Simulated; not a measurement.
La:
Space group P6₃/mmc (No. 194); a = 3.652 Å, b = 3.652 Å, c = 5.978 Å, α = 90.00°, β = 90.00°, γ = 120.00°

```tsv
atom	site	symmetry	x	y	z
La	2c	-6m2	0.3333	0.6667	0.2500
```

Relaxed with PBEsol.

**Question.** Decompose the optical modes at the zone centre into irreducible representations, and say which are infrared and Raman allowed.

**Answer.** Point group 6/mmm: Γ_opt = B1g + E2g. Infrared: none. Raman: E2g.

**Question.** Assign frequencies (DFPT, PBEsol in a plane-wave PAW code).

**Answer.** E2g 38, B1g 83 cm⁻¹.

Subscripts of B labels follow the axes of the standard setting.

Space group P6_3/mmc (hcp (Mg type)). The workflow started from an entry of the Crystallography Open Database (COD). Its sites differ from those of the usual phase in this space group: another stacking or structure type. The cell was relaxed with PBEsol under the symmetry of its start; its stability against distortions is not shown here. As this level gives no gap, phonon frequencies hold no LO–TO term and depend on the k-mesh and smearing (Fermi–Dirac, 0.1 eV here). Axis ratios of metals converge slowly with the k-mesh, so a and c are less sure than the volume. Spin–orbit coupling is left out wherever it is not named.

Potentials: the earlier of the program's two PAW sets. The files were generated under PBE; for other functionals the program regenerates the frozen cores, and for LDA and PBEsol the local potential too.
